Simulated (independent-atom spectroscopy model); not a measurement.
Model calculation of the refractive index n = 1 − δ + i β from Henke atomic scattering factors, independent atoms; the tables cover 30 eV to 30 keV.

The intended calculation: Tb₃AlFeS₇, density 5.284 g/cm³, photon energy 12398.4 eV.

Q: This was typed. What does the program do?

```yaml
formula: Tb3AlFeS7
density: 0.5284   # g/cm3
photon_energy: 12398.4   # eV
```

A: It runs and returns δ = 6.294e-07, β = 4.649e-08. The density was typed ten times too small, and δ and β scale with it. The sound input gives δ = 6.294e-06 and β = 4.649e-07.
